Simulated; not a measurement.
A run. Input:

Input:
```yaml
crystal:
  lattice:
    - [3.38715, 0.0, 0.0]
    - [0.0, 3.38715, 0.0]
    - [0.0, 0.0, 3.38715]
  atoms:
    - { symbol: Mo, position: [0.0, 0.0, 0.0] }
    - { symbol: Zr, position: [0.5, 0.5, 0.5] }
kpoints:
  mp_grid: { grid: [10, 10, 10] }
basis: { xc_grid: 2 }
hamiltonian:
  xc: pbe
  pseudopotentials: { kind: paw }
scf:
  occupations: { method: gaussian, width: 0.1 }
relax:
  f_tol: 0.02
  max_steps: 150
  cell: {}
output: { eigenvalues: true }
```

Output (shortened):

```
Pseudopotential: Mo, paw, valence charge 14
Pseudopotential: Zr, paw, valence charge 12
Functional definition: PBE
Crystal: 2 atoms, lattice volume = 38.860 Å³
Basis set: ecut = 420 eV, 751 PW (Γ), exchange–correlation on 48×48×48 points (8 copies of the dense FFT grid, shifted against one another)
Bands: 17, of which v1, the nominal top of the filled ones, is band 13 counted from 1 (12 counted from 0)
Symmetry: 48 space group operations
Space group: Pm-3m (ITA 221), of the structure as read, at distance tolerance 3.4e-5 Å
k-points: 56 of 1000
SCF iter   1: F=—  HF=-9139.693804 eV  |F-HF|=—  |Δ(HF+E_count)|=         —  Δρ=5.01e-3  dr2=1.48e-2  ethr=1.77e-3  ⟨swp⟩=4.8  Hψ=4027  notcnv=0
preconditioner: auto → none
SCF iter   2: F=—  HF=-9139.693591 eV  |F-HF|=—  |Δ(HF+E_count)|=   2.14e-4  Δρ=2.97e-3  dr2=5.73e-3  ethr=5.71e-5  ⟨swp⟩=1.2  Hψ=1417  notcnv=0
SCF iter   3: F=—  HF=-9139.693073 eV  |F-HF|=—  |Δ(HF+E_count)|=   5.18e-4  Δρ=4.27e-4  dr2=6.27e-5  ethr=2.21e-5  ⟨swp⟩=1.9  Hψ=1075  notcnv=0
SCF iter   4: F=—  HF=-9139.693053 eV  |F-HF|=—  |Δ(HF+E_count)|=   1.96e-5  Δρ=1.03e-4  dr2=1.56e-6  ethr=2.41e-7  ⟨swp⟩=2.1  Hψ=1530  notcnv=0
iter 5 did not close the SCF: its close was put off for the readings that it lacked (scf_convergence_deferred on its scf_iter line)
SCF iter   5: F=-9139.693055 eV  HF=-9139.693055 eV  |F-HF|=3.99e-8  |Δ(HF+E_count)|=   1.26e-6  Δρ=1.43e-5  dr2=6.20e-8  ethr=5.99e-9  ⟨swp⟩=2.2  Hψ=1428  notcnv=0
SCF iter   6: F=-9139.693055 eV  HF=-9139.693055 eV  |F-HF|=1.20e-10  |Δ(HF+E_count)|=   6.54e-9  Δρ=1.23e-6  dr2=3.03e-10  ethr=2.38e-10  ⟨swp⟩=2.6  Hψ=3262  notcnv=0
SCF 1 converged in 6 iterations: F = -9139.693055 eV  dr2 = 3.03e-10
relax step   1: F+E_penalty+E_count = -9139.69305459 eV  Δ(F+E_penalty+E_count) = +0.000e0 eV  max|allowed force component| = 0.0 eV/Å  Δτ_max = 0.0000 Å  P = -5.590 GPa  Ω = 38.860 Å³  (6 SCF iters, dr2 threshold 1.00e-7 eV, accepted)
Crystal: 2 atoms, lattice volume = 34.334 Å³
Basis set: ecut = 420 eV, 691 PW (Γ), exchange–correlation on 48×48×48 points (8 copies of the dense FFT grid, shifted against one another)
iter 1 solved again at ethr=9.87e-4 eV; its pass at ethr=3.10e-3 eV (dr2=2.57e-1 eV) is discarded
SCF iter   1: F=—  HF=-9139.626818 eV  |F-HF|=—  |Δ(HF+E_count)|=         —  Δρ=1.85e-2  dr2=2.59e-1  ethr=9.87e-4  ⟨swp⟩=1.0  Hψ=5999  notcnv=0
preconditioner: auto → none
SCF iter   2: F=—  HF=-9139.594270 eV  |F-HF|=—  |Δ(HF+E_count)|=   3.25e-2  Δρ=6.29e-3  dr2=2.74e-2  ethr=9.87e-4  ⟨swp⟩=2.0  Hψ=1208  notcnv=0
SCF iter   3: F=—  HF=-9139.590418 eV  |F-HF|=—  |Δ(HF+E_count)|=   3.85e-3  Δρ=9.73e-4  dr2=2.79e-4  ethr=1.05e-4  ⟨swp⟩=1.9  Hψ=1069  notcnv=0
SCF iter   4: F=—  HF=-9139.590434 eV  |F-HF|=—  |Δ(HF+E_count)|=   1.53e-5  Δρ=1.72e-4  dr2=4.52e-6  ethr=1.07e-6  ⟨swp⟩=1.9  Hψ=1121  notcnv=0
SCF iter   5: F=—  HF=-9139.590435 eV  |F-HF|=—  |Δ(HF+E_count)|=   1.28e-6  Δρ=2.22e-5  dr2=1.49e-7  ethr=1.74e-8  ⟨swp⟩=2.5  Hψ=1605  notcnv=0
SCF iter   6: F=-9139.590435 eV  HF=-9139.590435 eV  |F-HF|=3.11e-10  |Δ(HF+E_count)|=   9.59e-9  Δρ=3.08e-6  dr2=1.63e-9  ethr=5.73e-10  ⟨swp⟩=2.2  Hψ=3417  notcnv=0
SCF 2 converged in 6 iterations: F = -9139.590435 eV  dr2 = 1.63e-9
relax step   2: F+E_penalty+E_count = -9139.59043479 eV  Δ(F+E_penalty+E_count) = +1.026e-1 eV  max|allowed force component| = 0.0 eV/Å  Δτ_max = 0.0000 Å  P = +14.809 GPa  Ω = 34.334 Å³  energy of the carried Pulay correction = +8.941e-4 eV  (6 SCF iters, …
Crystal: 2 atoms, lattice volume = 37.505 Å³
Basis set: ecut = 420 eV, 739 PW (Γ), exchange–correlation on 48×48×48 points (8 copies of the dense FFT grid, shifted against one another)
iter 1 solved again at ethr=6.59e-4 eV; its pass at ethr=3.10e-3 eV (dr2=1.71e-1 eV) is discarded
SCF iter   1: F=—  HF=-9139.742534 eV  |F-HF|=—  |Δ(HF+E_count)|=         —  Δρ=1.41e-2  dr2=1.72e-1  ethr=6.59e-4  ⟨swp⟩=1.0  Hψ=6071  notcnv=0
preconditioner: auto → none
SCF iter   2: F=—  HF=-9139.722383 eV  |F-HF|=—  |Δ(HF+E_count)|=   2.02e-2  Δρ=4.66e-3  dr2=1.74e-2  ethr=6.59e-4  ⟨swp⟩=1.6  Hψ=1015  notcnv=0
SCF iter   3: F=—  HF=-9139.720162 eV  |F-HF|=—  |Δ(HF+E_count)|=   2.22e-3  Δρ=7.44e-4  dr2=1.85e-4  ethr=6.68e-5  ⟨swp⟩=1.9  Hψ=1076  notcnv=0
SCF iter   4: F=—  HF=-9139.720178 eV  |F-HF|=—  |Δ(HF+E_count)|=   1.56e-5  Δρ=1.68e-4  dr2=4.54e-6  ethr=7.11e-7  ⟨swp⟩=2.0  Hψ=1156  notcnv=0
SCF iter   5: F=—  HF=-9139.720171 eV  |F-HF|=—  |Δ(HF+E_count)|=   7.13e-6  Δρ=1.83e-5  dr2=8.03e-8  ethr=1.75e-8  ⟨swp⟩=2.7  Hψ=1585  notcnv=0
SCF iter   6: F=—  HF=-9139.720170 eV  |F-HF|=—  |Δ(HF+E_count)|=   8.98e-7  Δρ=1.72e-6  dr2=9.21e-10  ethr=3.09e-10  ⟨swp⟩=2.3  Hψ=1391  notcnv=0
SCF iter   7: F=-9139.720170 eV  HF=-9139.720170 eV  |F-HF|=1.82e-12  |Δ(HF+E_count)|=  2.55e-11  Δρ=1.98e-7  dr2=4.79e-12  ethr=1.00e-12  ⟨swp⟩=4.3  Hψ=4584  notcnv=0
SCF 3 converged in 7 iterations: F = -9139.720170 eV  dr2 = 4.79e-12
relax step   3: F+E_penalty+E_count = -9139.72016972 eV  Δ(F+E_penalty+E_count) = -2.712e-2 eV  max|allowed force component| = 0.0 eV/Å  Δτ_max = 0.0000 Å  P = -0.625 GPa  Ω = 37.505 Å³  energy of the carried Pulay correction = +2.564e-4 eV  (7 SCF iters, accepted)
Crystal: 2 atoms, lattice volume = 37.353 Å³
iter 1 solved again at ethr=1.43e-6 eV; its pass at ethr=3.10e-3 eV (dr2=3.72e-4 eV) is discarded
SCF iter   1: F=—  HF=-9139.720565 eV  |F-HF|=—  |Δ(HF+E_count)|=         —  Δρ=6.59e-4  dr2=3.73e-4  ethr=1.43e-6  ⟨swp⟩=2.0  Hψ=4971  notcnv=0
preconditioner: auto → none
SCF iter   2: F=—  HF=-9139.720521 eV  |F-HF|=—  |Δ(HF+E_count)|=   4.34e-5  Δρ=2.15e-4  dr2=3.69e-5  ethr=1.43e-6  ⟨swp⟩=1.6  Hψ=1010  notcnv=0
SCF iter   3: F=—  HF=-9139.720503 eV  |F-HF|=—  |Δ(HF+E_count)|=   1.83e-5  Δρ=3.32e-5  dr2=3.38e-7  ethr=1.42e-7  ⟨swp⟩=1.9  Hψ=1072  notcnv=0
iter 4 did not close the SCF: its close was put off for the readings that it lacked (scf_convergence_deferred on its scf_iter line)
SCF iter   4: F=-9139.720503 eV  HF=-9139.720503 eV  |F-HF|=3.31e-9  |Δ(HF+E_count)|=   4.16e-8  Δρ=6.55e-6  dr2=7.01e-9  ethr=1.30e-9  ⟨swp⟩=2.0  Hψ=1141  notcnv=0
iter 5 did not close the SCF: its close was put off for the readings that it lacked (scf_convergence_deferred on its scf_iter line)
SCF iter   5: F=-9139.720503 eV  HF=-9139.720503 eV  |F-HF|=3.09e-11  |Δ(HF+E_count)|=   4.22e-9  Δρ=7.58e-7  dr2=1.26e-10  ethr=2.70e-11  ⟨swp⟩=2.1  Hψ=1552  notcnv=0
SCF iter   6: F=-9139.720503 eV  HF=-9139.720503 eV  |F-HF|=1.82e-12  |Δ(HF+E_count)|=  2.36e-11  Δρ=7.67e-8  dr2=2.23e-12  ethr=1.00e-12  ⟨swp⟩=1.0  Hψ=2377  notcnv=0
SCF 4 converged in 6 iterations: F = -9139.720503 eV  dr2 = 2.23e-12
relax step   4: F+E_penalty+E_count = -9139.72050326 eV  Δ(F+E_penalty+E_count) = -3.335e-4 eV  max|allowed force component| = 0.0 eV/Å  Δτ_max = 0.0000 Å  P = -0.014 GPa  Ω = 37.353 Å³  energy of the carried Pulay correction = +2.858e-4 eV  (6 SCF iters, dr2 …
Crystal: 2 atoms, lattice volume = 37.353 Å³
iter 1 solved again at ethr=1.17e-8 eV; its pass at ethr=3.10e-3 eV (dr2=3.03e-6 eV) is discarded
SCF iter   1: F=—  HF=-9139.720224 eV  |F-HF|=—  |Δ(HF+E_count)|=         —  Δρ=6.42e-5  dr2=2.03e-7  ethr=1.17e-8  ⟨swp⟩=3.0  Hψ=6996  notcnv=0
preconditioner: auto → none
SCF iter   2: F=—  HF=-9139.720213 eV  |F-HF|=—  |Δ(HF+E_count)|=   1.13e-5  Δρ=3.12e-5  dr2=4.28e-8  ethr=7.81e-10  ⟨swp⟩=2.0  Hψ=1620  notcnv=0
SCF iter   3: F=—  HF=-9139.720213 eV  |F-HF|=—  |Δ(HF+E_count)|=   5.61e-8  Δρ=2.59e-6  dr2=1.50e-9  ethr=1.65e-10  ⟨swp⟩=2.2  Hψ=1639  notcnv=0
SCF iter   4: F=—  HF=-9139.720213 eV  |F-HF|=—  |Δ(HF+E_count)|=  3.95e-10  Δρ=7.22e-7  dr2=7.51e-11  ethr=5.75e-12  ⟨swp⟩=2.7  Hψ=1590  notcnv=0
iter 5 did not close the SCF: its close was put off for the readings that it lacked (scf_convergence_deferred on its scf_iter line)
SCF iter   5: F=-9139.720213 eV  HF=-9139.720213 eV  |F-HF|=1.82e-12  |Δ(HF+E_count)|=  4.55e-11  Δρ=3.60e-8  dr2=2.90e-13  ethr=1.00e-12  ⟨swp⟩=1.0  Hψ=952  notcnv=0
SCF iter   6: F=-9139.720213 eV  HF=-9139.720213 eV  |F-HF|=1.82e-12  |Δ(HF+E_count)|=  1.82e-12  Δρ=7.89e-9  dr2=2.82e-14  ethr=1.00e-12  ⟨swp⟩=3.0  Hψ=3523  notcnv=0
SCF 5 converged in 6 iterations: F = -9139.720213 eV  dr2 = 2.82e-14
relax step   5: F+E_penalty+E_count = -9139.72021268 eV  Δ(F+E_penalty+E_count) = +2.906e-4 eV  max|allowed force component| = 0.0 eV/Å  Δτ_max = 0.0000 Å  P = -0.014 GPa  Ω = 37.353 Å³  stress off target by 1.35e-2 GPa  SCF on the basis re-selected at this …
basis re-selected at this cell: Δ(F+E_penalty+E_count) = +2.906e-4 eV, ΔP = +0.000 GPa vs the last step
the relaxation is at rest under the 48 symmetry operations that the run kept from its start: a minimum is not shown …
SCF converged after 6 iterations
Free energy (F): -9139.720213 eV
Harris-Foulkes:  -9139.720213 eV  (|F-HF|=1.82e-12)
Internal energy: -9139.701372 eV  (E = F + TS)
E sigma→0 (E₀):  -9139.710792 eV
Entropy (-TS):   -0.018841 eV (-9.420 meV/atom)
Fermi energy:    16.918624 eV
--- Per-component energies (eV) ---
  E_band       = -152.360135
  E_kinetic    = 776.264191
  E_local      = -1454.529604  (includes V_loc(G=0)·N_el)
  E_nonlocal   = 224.548346
  E_hartree    = 473.426205
  E_xc         = -345.456325
  E_vxc        = -420.357202  (∫ρ·V_xc dr)
  E_paw        = -6155.840284  (= ΣΔE_a)
  E_vpaw       = -225.138340  (= ΣTr[D̂ρ^β])
  E_aug_tail   = 0.000064  (compensation charges beyond the density's cutoff)
  E_ewald      = -2658.113964
  E_smearing   = -0.018841  (= −TS)
  E_closure    = 0.000000  (closes the sum)
  Σ components = -9139.720213   (vs F -9139.720213, Δ=0.00e0)
  [band-id]    e_kinetic+e_local+e_nonlocal+2·e_hartree+e_vxc+e_vpaw+e_augmentation_tail = -152.360134   (vs E_band -152.360135, Δ=7.21e-7)
--- Forces (eV/Å), atoms counted from 1 ---
  atom   1  Mo     0.00000000     0.00000000     0.00000000
  atom   2  Zr     0.00000000     0.00000000     0.00000000
  max |Σ_I F_I| component: 0.0 eV/Å
--- Stress (GPa, compression-positive) ---
       -0.013547       0.000000       0.000000
        0.000000      -0.013547       0.000000
        0.000000       0.000000      -0.013547
  P = ⅓ Tr σ = -0.0135 GPa (-0.135 kbar)
--- Band table (eV; the first three rows and the last of 56) ---
  k-point 0: bands = ["-43.1433", "-30.8729", "-17.2008", "-17.2008", "-17.2008", "-8.7795", "-8.7795", "-8.7795", "11.2448", "13.4784", "13.4784", "17.2106", "17.2106", "17.2106", "20.2934", "20.2934", "22.8846"]
  k-point 1: bands = ["-43.1422", "-30.8708", "-17.2124", "-17.1985", "-17.1985", "-8.8210", "-8.7800", "-8.7800", "11.4466", "13.5824", "13.6448", "17.1851", "17.1851", "17.2852", "20.0058", "20.3892", "22.1479"]
  k-point 2: bands = ["-43.1396", "-30.8652", "-17.2425", "-17.1925", "-17.1925", "-8.9284", "-8.7812", "-8.7812", "12.0195", "13.8901", "14.0859", "17.1369", "17.1369", "17.4996", "19.2581", "20.6285", "20.9492"]
  k-point 55: bands = ["-43.1135", "-30.7872", "-17.3065", "-17.3065", "-17.3065", "-9.1199", "-9.1199", "-9.1199", "15.7916", "15.7916", "15.7916", "16.1859", "16.1859", "16.1859", "19.6149", "19.6149", "22.6960"]
--- Relaxed structure (4 steps of the walk, 3 accepted, 1 SCFs on fresh bases) ---
  F+E_penalty+E_count = -9139.72021268 eV   max|allowed force component| = 0.0 eV/Å   (the final SCF, on the basis selected at the relaxed cell)
  cell:  # Å, volume = 37.3533 Å³
    - [3.342794584648353, 0.0, 0.0]
    - [0.0, 3.342794584648353, 0.0]
    - [0.0, 0.0, 3.342794584648353]
  atoms:
    - { symbol: Mo, position: [2.585688676920156e-47, -1.077370282050065e-48, -7.607724076374822e-97] }
    - { symbol: Zr, position: [0.49999999999999994, 0.49999999999999994, 0.49999999999999994] }
```

Cost: very roughly 10 core-seconds on shared cores.

The start of the workflow was typed in or built on a structure type; neither database checked (COD, Materials Project) lists it. Its standing as an ambient phase is unchecked. The PBE relaxation kept the symmetry of its start; whether a distortion lowers the energy is not shown. No spin polarisation was allowed. Spin–orbit coupling is left out wherever it is not named.

Potentials: the later of the program's two PAW sets.

The program is a plane-wave DFT code.
